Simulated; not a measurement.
Sn:
```
Sn
1.0
    6.49973     0.00000     0.00000
    0.00000     6.49973     0.00000
    0.00000     0.00000    33.00000
Sn
6
Direct
  0.50000   0.50000   0.55129
  0.50000   0.50000   0.44871
  0.22667   0.77333   0.50000
  0.22667   0.22667   0.50000
  0.77333   0.77333   0.50000
  0.77333   0.22667   0.50000
```
Free-standing layer in the xy plane with vacuum along z and no interaction between images.

Relaxed with PBE.

### Question
Tabulate the total density of states from the unnamed program at the PBE level (PAW).

### Answer
States/eV per cell of 6 atoms, means over 0.25 eV bins, energy of the bin centre from the Fermi level.

| E (eV) | total |
|---|---|
| -7.85 | 0.72 |
| -7.60 | 0.80 |
| -7.35 | 2.05 |
| -7.10 | 2.29 |
| -6.85 | 3.01 |
| -6.60 | 7.48 |
| -6.35 | 4.19 |
| -6.10 | 1.54 |
| -5.85 | 1.88 |
| -5.60 | 1.64 |
| -5.35 | 0.42 |
| -5.10 | 1.17 |
| -4.85 | 1.86 |
| -4.60 | 1.25 |
| -4.35 | 1.03 |
| -4.10 | 0.89 |
| -3.85 | 0.62 |
| -3.60 | 0.54 |
| -3.35 | 0.93 |
| -3.10 | 1.28 |
| -2.85 | 1.88 |
| -2.60 | 1.82 |
| -2.35 | 2.42 |
| -2.10 | 6.92 |
| -1.85 | 8.18 |
| -1.60 | 4.86 |
| -1.35 | 6.08 |
| -1.10 | 4.76 |
| -0.85 | 2.21 |
| -0.60 | 2.26 |
| -0.35 | 2.23 |
| -0.10 | 2.71 |
| 0.15 | 2.76 |
| 0.40 | 4.46 |
| 0.65 | 2.75 |
| 0.90 | 4.58 |
| 1.15 | 3.81 |
| 1.40 | 3.35 |
| 1.65 | 3.18 |
| 1.90 | 5.48 |
| 2.15 | 3.18 |
| 2.40 | 6.20 |
| 2.65 | 6.59 |
| 2.90 | 3.52 |
| 3.15 | 6.14 |
| 3.40 | 6.84 |
| 3.65 | 4.98 |

Space group P4/mmm. The layer was typed in or built on a layer type; whether it exists free-standing was not checked. Symmetry was held in the PBE relaxation; whether a distortion lowers the energy is not shown. Scalar-relativistic: spin–orbit coupling is off unless named, which matters more the heavier the elements.

Potentials: the later of the program's two PAW sets.
